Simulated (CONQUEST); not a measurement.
CONQUEST run on W (Im-3m, 2 atoms in the cell; from Materials Project mp-91, changed as shown): self-consistent single point.

Computed with CONQUEST 1.3 with PBE, numerical atomic orbitals double-zeta with polarisation (the shipped basis), PseudoDojo norm-conserving potentials made for PBE.

The change in words: volume scaled by 1.02. Reference geometry (Im-3m):
```xyz
2
Lattice="3.1789 0.0000 0.0000 0.0000 3.1789 0.0000 0.0000 0.0000 3.1789" Properties=species:S:1:pos:R:3 pbc="T T T"
W      0.0000     0.0000     0.0000
W      1.5894     1.5894     1.5894
```

Reference input (self-consistent single point, DFT, PBE, numerical atomic orbitals double-zeta with polarisation (the shipped basis), PseudoDojo norm-conserving potentials made for PBE): basis = DZP; Diag.MPMeshX, Y, Z = 5 5 5; potentials = PseudoDojo norm-conserving PBE; Grid.GridCutoff = 140 Ha; DM.SolutionMethod = diagon; Diag.kT = 0.003675 Ha; Diag.GammaCentred = true; minE.SCTolerance = 1.0e-06; SC.MaxIters = 100; SC.LinearMixingFactor = 0.5; SC.KerkerPreCondition = true; SC.KerkerFactor = 0.5 1/bohr. This run's input differs from it in these lines:

```diff
@@ -32,8 +32,8 @@
 # file: input.coords
-     3.178880000      0.000000000      0.000000000
-     0.000000000      3.178880000      0.000000000
-     0.000000000      0.000000000      3.178880000
+     3.199934000      0.000000000      0.000000000
+     0.000000000      3.199934000      0.000000000
+     0.000000000      0.000000000      3.199934000
 2
     0.000000000     0.000000000     0.000000000  1 T T T
-    1.589440000     1.589440000     1.589440000  1 T T T
+    1.599967000     1.599967000     1.599967000  1 T T T
```

Log, with long lists cut:

```
    new_SC_potl: Starting.  Tolerance:  0.10000E-05

    PulayMixSC: Starting Pulay mixing, A_up =  0.500 A_dn =  0.500
    PulayMixSC: Spin non-polarised calculation.
    PulayMixSC: with Kerker preconditioning, q0 =  0.500
          Harris-Foulkes Energy            :      -151.698339401893662 Ha
          GroundState Energy (E-(1/2)TS)   :      -151.699117066874862 Ha
          Free Energy (E-TS)               :      -151.699894731856034 Ha
          DFT Total Energy                 :      -151.673367984292952 Ha
          Total number of electrons        :        28.000000000000895
   [... lines left out ...]
          Total number of electrons        :        28.000031862238298
    PulayMixSC: Pulay iteration    10 residual:              0.13986E-05
          Harris-Foulkes Energy            :      -151.682622331330634 Ha
          GroundState Energy (E-(1/2)TS)   :      -151.683437009852241 Ha
          Free Energy (E-TS)               :      -151.684251688373820 Ha
          DFT Total Energy                 :      -151.682622330916587 Ha
          Total number of electrons        :        28.000030638172390
    PulayMixSC: Pulay iteration    11 residual:              0.89962E-06
    PulayMixSC: Reached SCF tolerance of  0.89962E-06 after     11 iterations
      | Number of electrons      =        28.000031
      |* band energy as 2Tr[K.H] =       -36.269360484735259 Ha
      |  screened ion-ion energy =      -106.030951073353606 Ha
      |  Ha correction           =         0.959276065322603 Ha
      |  XC correction           =       -10.341587665966751 Ha
      | GS Energy as E-(1/2)TS   =      -151.683437009852241 Ha
      | Free Energy as E-TS      =      -151.684251688373820 Ha
      |* Harris-Foulkes energy   =      -151.682622331330634 Ha
      |* DFT total energy        =      -151.682622330916587 Ha
      |  estimated accuracy      =        -0.000000000414047 Ha

    force: Forces on atoms (Ha/A )
    force:  Atom   X              Y              Z
   [... lines left out ...]
    force: Maximum force :        0.00000000(Ha/A ) on atom         1 in z direction
   [... lines left out ...]
    force: Force Residual:        0.00000000 Ha/A
    force: Total stress:          0.40649603     0.00000000     0.00000000 GPa
                             0.00000000     0.40649603     0.00000000
                             0.00000000     0.00000000     0.40649603
    force: Average pressure:     -0.40649603 GPa

    force: Finished force
    get_E_and_F: Change in energy during last step of electronic optimisation: -0.63805E-06
```

The run converged in 11 iterations. CONQUEST prints the stress tensor with tension positive. Against the reference run the free energy drops by 6.0 meV/atom and the pressure goes from 5.94 to -0.41 GPa.

The program uses no crystal symmetry, so grid and mesh can part values that symmetry would make equal. The atom-centred basis is finite, which shifts total energies and pressures against plane waves. The structure comes from a collection of computed structures, made at another level of theory; the collection holds predicted forms beside known ones. Its lattice was then scaled. No clean gap shows at this smearing width and mesh (spacing up to 0.39 Å⁻¹); the mesh is coarse for partly filled bands, so the values carry mesh errors.

Cost on one core: roughly 80 core-seconds.
